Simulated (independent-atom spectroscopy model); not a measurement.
# Tb₄C₅: X-ray fluorescence

Material: Tb₄C₅, density 7.911 g/cm³ (from a DFT-relaxed cell). Calculated with the Sherman equation for a thick sample under monochromatic light: primary fluorescence only, ideal detector. Only a fixed set of main lines is modelled (Kα, Kβ; from Sc Lℓ, Lη, Lα, Lβ1-4,6,15, Lγ1-3; from Gd Mα and Mβ, which are rough), and Siegbahn partners within 80 eV are merged at their weighted mean. Lines under 1 keV or 0.3 % are left out.

Conditions: 22.163 keV photons, incidence 90°, take-off 30° from the surface.

```
energy (keV)  assignment  relative intensity  depth (μm)
       1.239    Tb Mα1,2                0.79        0.40
       5.546       Tb Lℓ                 3.1         2.2
       6.269    Tb Lα1,2               100.0         2.9
       6.284       Tb Lη                 1.7         3.0
       6.940      Tb Lβ4                20.4         3.7
       6.977      Tb Lβ1                81.2         3.8
       7.097      Tb Lβ3                30.2         3.9
       7.116      Tb Lβ6                 1.3         3.9
       7.367   Tb Lβ2,15                24.5         4.3
       8.105      Tb Lγ1                 8.1         2.2
       8.413    Tb Lγ2,3                 5.6         1.8
```

The depth is the 1/e sampling depth of each line in this geometry.

No peak is listed for C: its lines are not excited, lie outside the range or fall under the cut.
